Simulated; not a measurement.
Consider the following.

CdTe:
```cif
data_CdTe
_chemical_formula_sum 'Cd1 Te1'
_space_group_name_H-M_alt 'P 1'
_space_group_IT_number 1
_cell_length_a 3.70283
_cell_length_b 3.70283
_cell_length_c 3.70283
_cell_angle_alpha 90.000
_cell_angle_beta 90.000
_cell_angle_gamma 90.000
loop_
_space_group_symop_operation_xyz
  'x, y, z'
loop_
_atom_site_label
_atom_site_type_symbol
_atom_site_fract_x
_atom_site_fract_y
_atom_site_fract_z
_atom_site_occupancy
Cd1 Cd 0.00000 0.00000 0.00000 1
Te1 Te 0.50000 0.50000 0.50000 1
```

This is the PBEsol-relaxed structure.

### Question
All from the unnamed program at the PBEsol level (PAW), unless another level is named. Give the highest zone-centre frequency.

### Answer
61 cm^-1.

### Question
Next, the bulk modulus (Birch–Murnaghan fit)?

### Answer
55.7 GPa.

### Question
Next, the elastic constants (relaxed ions, GPa)?

### Answer
C11 = 53.0, C12 = 56.2, C44 = -1.0.

Space group Pm-3m (CsCl type). The start of the workflow was typed in or built on a structure type; neither database checked (COD, Materials Project) lists it. It is not the phase usual at ambient conditions (space group No. 216). Symmetry was held in the PBEsol relaxation. At this level the phase is mechanically unstable. As this level gives no gap, shear constants depend on the k-mesh and smearing (Fermi–Dirac, 0.1 eV here). As this level gives no gap, phonon frequencies hold no LO–TO term and depend on the k-mesh and smearing (Fermi–Dirac, 0.1 eV here). Spin–orbit coupling is left out wherever it is not named.

Potentials: the earlier of the program's two PAW sets. The files were generated under PBE; for other functionals the program regenerates the frozen cores, and for LDA and PBEsol the local potential too.
